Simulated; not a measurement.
A: CeO₂ (fluorite), a = b = c = 5.3981 Å, α = β = γ = 90.00°
B: hypothetical Ni (simple cubic), a = b = c = 2.2891 Å, α = β = γ = 90.00°
C: HfO2 (fluorite), a = b = c = 5.044 Å, α = β = γ = 90.00°

Scan: energy against volume (even scaling of the relaxed cell, symmetry kept). One method and one kind of scan serve all of them; meshes and ranges differ. All were relaxed with their symmetry unable to fall. CeO2 is run without spin polarisation. HfO2 is run without spin polarisation. Ni was placed on the given prototype; in this space group it isn't among the measured cells at hand, so it is a hypothetical phase, unless it forms under other conditions; the measured ambient cells at hand have space group No. 225. Relaxed Ni ends ferromagnetic. Spin-orbit coupling is left out. This is a high-temperature form of HfO2. Other magnetic orders were not checked, so this need not be the ground state. (This holds for the magnetic or f-shell members.) The filling of the f shell was not checked against other fillings, so treat energies with care. (This holds for the magnetic or f-shell members.)

Put the candidates in order of bulk modulus (fitted), lowest first, for PBEsol (plane waves to 420 eV, PAW, scalar-relativistic).

B (164 GPa), A (192 GPa), C (264 GPa)

(A scan under strain: stresses follow from slopes of the energy per volume, elastic moduli from its curvatures.)
